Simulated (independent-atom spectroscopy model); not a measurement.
Calculated: angle-resolved photoelectron peak ratio of a uniform film on a substrate, with effective attenuation lengths from TPP-2M inelastic mean free paths (nominal band gaps) corrected for elastic scattering by the single-scattering albedo, Dirac-Hartree-Slater cross sections, magic-angle geometry in the dipole approximation. Angles are from the surface normal. Film Ga₂O₃ (5.78 g/cm³) on Si (2.33 g/cm³), photon energy 1486.7 eV, peaks Ga 2p3/2 (film) and Si 2s (substrate).

Attenuation lengths: 0.718 nm for the film peak in the film, 2.03 nm for the substrate peak in the film and 2.75 nm in the substrate.

Q: The model is R = R∞·[1 − exp(−d/(L_f cos θ))]/exp(−d/(L_s cos θ)), with L_f and L_s the lengths of the film and substrate peaks in the film, and R∞ = 4.324 the ratio of the two bulk signals. How thick is the film?

| emission angle (°) | film/substrate ratio |
| --- | --- |
| 0 | 3.19 |
| 10 | 3.23 |
| 20 | 3.38 |
| 30 | 3.65 |
| 40 | 4.09 |
| 45 | 4.41 |
| 50 | 4.82 |
| 55 | 5.37 |

A: d = 0.58 nm. At normal emission 1 − exp(−d/L_f) = 0.554 and exp(−d/L_s) = 0.752, which gives R ≈ 3.19.
